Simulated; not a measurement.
AcPd2, relaxed from a MoPt2-type start to space group I4/mmm (read at 0.02 Å)

Computed with an electronic-structure code (plane waves, PAW, 600 eV cutoff): PBEsol, scalar-relativistic, no spin polarisation, Γ-centred 12×12×12 mesh, 0.05 eV Gaussian smearing. The datasets are the program's generated set soft_2.

```
CELL_PARAMETERS angstrom
-1.87647 1.87646 4.63267
1.87647 -1.87646 4.63267
1.87647 1.87646 -4.63267
ATOMIC_POSITIONS crystal
Ac 0.00000 0.00000 0.00000
Pd 0.67444 0.67444 0.00000
Pd 0.32556 0.32556 0.00000
```

The cell came from substitution into a structure type; no database entry of this phase was matched, which doesn't show that none exists.

Path: Γ–X–P–N–Γ–M–S | S0–Γ | X–R | G–M, with Γ = (0.000, 0.000, 0.000), X = (0.000, 0.000, 0.500), P = (0.250, 0.250, 0.250), N = (0.000, 0.500, 0.000), M = (0.500, 0.500, -0.500), S = (0.291, 0.709, -0.291), S0 = (-0.291, 0.291, 0.291), R = (-0.082, 0.082, 0.500), G = (0.500, 0.500, -0.082) in reciprocal vectors of the calculation's cell.

Is it a metal or an insulator, and if it has a gap, where are the band edges on this path?

A metal: bands cross the Fermi level.

Bands as a text map, energy in eV from the Fermi level (dashes), each leg drawn with the same width:
```
  3.71 | *   ** ***          ***        *      **   **   *           **   *  
  3.43 |   *   * *       **   *  * *   *      * *****   *   **********       
  3.14 |    *  **          ***    *   **                 ** ***********      
  2.86 |*                *         ***         ***        **      ***    *   
  2.57 |**              *   * **    *             **       *   ***    **     
  2.29 |   *  ****        *     *                   * **  * ***    ***  *    
  2.00 | **    ** ******   *     * *           *     *  *   *******      *   
  1.71 | *   *   *         ** *   **         **          *                *  
  1.43 |* ***     *          * *  * *********   *   * *  ***               **
  1.14 |      *    *      *     **                **                         
  0.86 |    *       *                            *     **                    
  0.57 |   **        *   *      *                      *                     
  0.29 |  *           ***   **** *                    * *                    
  0.00 |-----*-------*--*--*------*------------------*---*-------------------
 -0.29 |**          *     *        *****         ****     **                 
 -0.57 |     **   **     *              **     *****                   ***   
 -0.86 |       ***      * *               *****     *       ***********   ***
 -1.14 |      *   ******   **                  *                   ***   *   
 -1.43 |  ***  ***           **               ****          *******       *  
 -1.71 |**  ************   ** ******************************************** **
 -2.00 |  ***********************           ***** *****     ************  ** 
 -2.29 |*******  ***   ** *********************      *******       ******* **
 -2.57 |*****  ********  *****************  *          *************** *  *  
 -2.86 |************** **  ******************       *** ************* *******
 -3.14 |***  ************** *******************  *** ******************* ****
 -3.43 |  *** *     **  *****  ****   *     *********** *            ******* 
 -3.71 | ** **       ***************   *  *   ****    *****            ***   
 -4.00 |*          **     *     *   ******    **********   *         *****   
        Γ      X      P      N      Γ      M      SS       ΓX      RG       M
```

The calculation's cell holds 57 valence electrons, an odd number. Without magnetic order each band takes two, so one stays part-filled and the crystal must be a metal. (Only strong correlation, outside this picture, could make a Mott insulator of it.)

For elements this heavy, spin–orbit coupling would shift levels and gaps; it isn't included here.

Cost: the PBEsol single point behind this (3 atoms in its input) took 80 s (wall time) on 4 threads (processor not recorded). The program was a development build.
